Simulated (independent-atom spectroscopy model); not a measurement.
**LiNdGe₂: electron-excited X-ray lines**

Material: LiNdGe₂, density 6.045 g/cm³ (from a cell in the Crystallography Open Database). Calculated thin-foil intensities (RBEB ionisation, xraylib yields and rates) for an ideal detector. Only a fixed set of main lines is modelled (Kα, Kβ; from Sc Lℓ, Lη, Lα, Lβ1-4,6,15, Lγ1-3; from Gd Mα and Mβ, which are rough), and Siegbahn partners within 80 eV are merged at their weighted mean. Lines under 0.5 % are left out.

Conditions: 200 keV beam, spectrum up to 40 keV.

| energy (keV) | assignment | relative intensity |
| --- | --- | --- |
| 1.037 | Ge Lℓ | 4.9 |
| 1.068 | Ge Lη | 1.9 |
| 1.188 | Ge Lα1,2 | 100.0 |
| 1.219 | Ge Lβ1 | 42.3 |
| 1.291 | Ge Lβ3,4 | 5.5 |
| 4.633 | Nd Lℓ | 1.9 |
| 5.146 | Nd Lη | 0.57 |
| 5.228 | Nd Lα1,2 | 47.4 |
| 5.722 | Nd Lβ1 | 20.8 |
| 5.723 | Nd Lβ4 | 3.1 |
| 5.829 | Nd Lβ3 | 4.7 |
| 6.090 | Nd Lβ2,15 | 7.8 |
| 6.604 | Nd Lγ1 | 3.5 |
| 6.894 | Nd Lγ2,3 | 1.9 |
| 9.876 | Ge Kα1,2 | 84.0 |
| 10.980 | Ge Kβ1,3 | 12.0 |
| 36.847 | Nd Kα2 | 2.6 |
| 37.361 | Nd Kα1 | 4.7 |

No peak is listed for Li: its lines are not excited, lie outside the range or fall under the cut.
